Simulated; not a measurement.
CsI:
```yaml
crystal:
  lattice:
    - [0.00000, 3.89383, 3.89383]
    - [3.89383, 0.00000, 3.89383]
    - [3.89383, 3.89383, 0.00000]
  atoms:
    - { symbol: Cs, position: [0.00000, 0.00000, 0.00000] }
    - { symbol: I, position: [0.50000, 0.50000, 0.50000] }
```

Relaxed with r²SCAN.

**Question.** Give charges and volumes of the independent atoms from Bader basins, DFT-r²SCAN with PAW potentials.

**Answer.** 

```json
[
 {"atom": "Cs1", "Bader charge (e)": "+0.83", "Bader volume (Å³)": "43.3"},
 {"atom": "I2", "Bader charge (e)": "-0.83", "Bader volume (Å³)": "65.5"}
]
```

The two Bader volumes add up to less than the cell's 118.1 Å³. Space group Fm-3m (rock salt). The first step of the workflow began from a Materials Project structure, measured or hypothetical; the Crystallography Open Database copy checked does not list it. It is not the phase usual at ambient conditions (space group No. 221). The r²SCAN relaxation kept the symmetry of its start; whether a distortion lowers the energy is not shown. Spin–orbit coupling is left out wherever it is not named.

Potentials: the later of the program's two PAW sets.
